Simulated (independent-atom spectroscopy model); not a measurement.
Simulated: specular X-ray reflectivity by Parratt recursion with Névot-Croce roughness and Henke factors; no beam divergence or background; θ is the grazing angle of incidence, not 2θ. Photon energy 8047.8 eV (λ = 1.5406 Å).

Task: A film of W lies on GaN (density 6.15 g/cm³, roughness 0.24 nm). What thickness, density and surface roughness give this curve?

(θ (°), log₁₀ R): (0.070, -0.01), (0.090, -0.01), (0.110, -0.02), (0.130, -0.02), (0.150, -0.02), (0.170, -0.03), (0.190, -0.03), (0.210, -0.03), (0.230, -0.04), (0.250, -0.04), (0.270, -0.04), (0.290, -0.05), (0.310, -0.05), (0.330, -0.06), (0.350, -0.07), (0.370, -0.07), (0.390, -0.08), (0.410, -0.09), (0.430, -0.10), (0.450, -0.12), (0.470, -0.14), (0.490, -0.18), (0.510, -0.24), (0.530, -0.37), (0.550, -0.56), (0.570, -0.73), (0.590, -0.86), (0.610, -1.02), (0.630, -1.09), (0.650, -1.22), (0.670, -1.34), (0.690, -1.33), (0.710, -1.57), (0.730, -1.51), (0.750, -1.59), (0.770, -1.83), (0.790, -1.68), (0.810, -1.80), (0.830, -2.06), (0.850, -1.86), (0.870, -1.95), (0.890, -2.28), (0.910, -2.06), (0.930, -2.05), (0.950, -2.44), (0.970, -2.32), (0.990, -2.16), (1.010, -2.47), (1.030, -2.64), (1.050, -2.32), (1.070, -2.44), (1.090, -2.91), (1.110, -2.59), (1.130, -2.46), (1.150, -2.85), (1.170, -3.00), (1.190, -2.60), (1.210, -2.71), (1.230, -3.29), (1.250, -2.93)

Result: The curve was made with thickness 55.5 nm, density 17.73 g/cm³ and roughness 0.53 nm. In a fit the fringe spacing fixes the thickness, the fringe contrast, and the critical angle where the film's is the higher one, the density, and the decay at high angle the roughness. Three successive clear minima on this grid, from 1.09° to 1.23°, give λ/(2Δsin θ) ≈ 63 nm without a refraction correction.
